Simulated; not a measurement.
Formation energies at 0 K from DFT-PBE with PAW potentials, against the elements in the same set-up, with no fitted corrections:

| phase | ΔH_f (eV/atom) |
|---|---|
| VPt3, I4/mmm (Pt on 4d, Pt on 2b, V on 2a) | -0.464 |
| V3Pt, Cu3Au type | -0.242 |
| VPt, L1₀ or tetragonal B2 | -0.561 |

Is VPt2, Immm (Pt on 4i, V on 2a) stable against these phases and the elements? Estimate its formation energy too.

Its ΔH_f is -0.558 eV/atom. The lowest competing mixture is 0.67 VPt3 + 0.33 VPt (fractions of atoms) at -0.496 eV/atom, so it lies 61 meV/atom below it and is stable within this set. The full set behind this holds at least three quarters of the ordered compounds of these elements in the selection from the Crystallography Open Database that was checked; others could change the result.

Spin orders computed, not proven ground states: VPt3, I4/mmm (Pt on 4d, Pt on 2b, V on 2a) antiferromagnetic. Standing as an ambient phase not checked: VPt2, Immm (Pt on 4i, V on 2a); VPt3, I4/mmm (Pt on 4d, Pt on 2b, V on 2a); V3Pt, Cu3Au type; VPt, L1₀ or tetragonal B2. Began spin-polarised and lost the moments: VPt2, Immm (Pt on 4i, V on 2a); V3Pt, Cu3Au type; VPt, L1₀ or tetragonal B2. All cells were relaxed under the symmetry of their starts (and spin orders); stability against distortions was not tested throughout. Cells of antiferromagnets are given as chemical subcells. Scalar-relativistic: spin–orbit coupling is off unless named, which matters more the heavier the elements.

Potentials: the later of the program's two PAW sets.

Formation energies count from the lowest solids of the elements computed at the same level, not from gases.
